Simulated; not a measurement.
With the unnamed program at the LDA level (PAW), CdS in the hexagonal phase (P6_3mc; Pearson symbol hP12) relaxes to a = 4.072 Å, c = 19.931 Å. Cd on 2a has 4 nearest neighbours from 2.49 Å (tetrahedral); Cd on 2b has 4 nearest neighbours from 2.49 Å (tetrahedral); Cd on 2b has 4 nearest neighbours from 2.49 Å (tetrahedral); S on 2a has 4 nearest neighbours from 2.49 Å (tetrahedral). Against the elements it lies at -0.63 eV/atom, with no fitted shifts.

The Kohn–Sham gap is 0.97 eV (direct). The valence maximum lies at Γ and the conduction minimum at Γ. Electrons at the band edge weigh 0.11 mₑ (isotropic).

An equation-of-state fit gives a bulk modulus of 67.9 GPa. The relaxed-ion elastic constants in GPa are C11 = 94.5, C12 = 59.2, C13 = 49.9, C33 = 105, C44 = 15.9. The elastic constants imply a Debye temperature near 224 K. The phonon dispersion is stable (no imaginary branch). Without the LO–TO term the highest mode at Γ lies at 9.20 THz.

The cell is a constructed one: a structure type filled with these elements. Its sites differ from those of the usual phase in this space group: another stacking or structure type. The cell was relaxed with LDA under the symmetry of its start. The references are the lowest solids computed at this level, not always the standard phases. Spin–orbit coupling is left out wherever it is not named.

Potentials: the later of the program's two PAW sets.
